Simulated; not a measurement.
InAs (wurtzite, P6_3mc) at seven volumes, the unnamed program at the PBE level (PAW), shape and atoms relaxed at each. One row is withheld.

```json
[
 {"V (Å³/atom)": "26.926", "P (GPa)": "5.70"},
 {"V (Å³/atom)": "27.814", "P (GPa)": "3.47"},
 {"V (Å³/atom)": "28.702", "P (GPa)": "1.59"},
 {"V (Å³/atom)": "29.589", "P (GPa)": "0.01"},
 {"V (Å³/atom)": "30.477", "P (GPa)": "-1.33"},
 {"V (Å³/atom)": "31.365", "P (GPa)": "-2.44"},
 {"V (Å³/atom)": "32.252", "P (GPa)": "?"}
]
```

### Question
Fit the shown pressures and predict the withheld one.

### Answer
P = (3/2)B₀(x^(7/2) − x^(5/2))[1 + (3/4)(B′ − 4)(x − 1)] with x = (V₀/V)^(2/3). Least squares on the six rows gives V₀ = 29.595 Å³/atom, B₀ = 48.2 GPa, B′ = 4.72. At V = 32.252, x = 0.9443 and P = -3.38 GPa. The run itself gave -3.38 GPa.

The workflow started from a Materials Project entry (that database holds measured and hypothetical structures alike); the Crystallography Open Database copy checked does not list it. It is not the phase usual at ambient conditions (space group No. 216). The cell was relaxed with PBE under the symmetry of its start; its stability against distortions is not shown here.

Potentials: the later of the program's two PAW sets.
